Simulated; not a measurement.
VBiO4 in space group C2 (No. 5; V on 2a, Bi on 2b, O on 4c, O on 4c) at seven volumes, the unnamed program at the r²SCAN level (PAW), shape and atoms relaxed at each. One row is withheld.

```tsv
V (Å³/atom)	P (GPa)
14.061	2.98
14.524	1.71
14.988	0.74
15.451	0.00
15.915	?
16.378	-0.97
16.842	-1.28
```

Problem. Fit the shown pressures and predict the withheld one.

Solution. P = (3/2)B₀(x^(7/2) − x^(5/2))[1 + (3/4)(B′ − 4)(x − 1)] with x = (V₀/V)^(2/3). Least squares on the six rows gives V₀ = 15.450 Å³/atom, B₀ = 21.5 GPa, B′ = 8.42. At V = 15.915, x = 0.9804 and P = -0.56 GPa. The run itself gave -0.56 GPa.

The workflow started from a Materials Project entry (that database holds measured and hypothetical structures alike); the Crystallography Open Database copy checked does not list it. It is not the phase usual at ambient conditions (clinobisvanite, a monoclinically distorted scheelite). The r²SCAN relaxation kept the symmetry of its start; of distortions, only those at the zone centre were tested. The run is not spin-polarised. No Hubbard U is applied. Spin–orbit coupling is left out wherever it is not named.

Potentials: the later of the program's two PAW sets.
